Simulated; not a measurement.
Each is relaxed and computed with plane-wave PAW r²SCAN. Which is the only one with a gap?
A) GaSb, P6_422 (Ga on 3c, Sb on 3d)
B) GaP, rock salt
C) GaAs, CsCl type
D) Ga2O3, corundum

D, Ga2O3, corundum. Ga2O3: gap 3.56 eV (indirect); GaSb: metal; GaP: metal; GaAs: metal. Constructed cells (a structure type filled with these elements, in neither database checked): GaSb, P6_422 (Ga on 3c, Sb on 3d); GaAs, CsCl type. Typed or built start, not in the databases checked: GaP, rock salt. None of the four is the usual ambient phase (for Ga2O3 that is the monoclinic β form). Unstable at this level: GaAs, CsCl type. All cells were relaxed under the symmetry of their starts (and spin orders); stability against distortions was not tested throughout. Spin–orbit coupling is left out wherever it is not named.

Potentials: the earlier of the program's two PAW sets. The files were generated under PBE; for other functionals the program regenerates the frozen cores, and for LDA and PBEsol the local potential too.
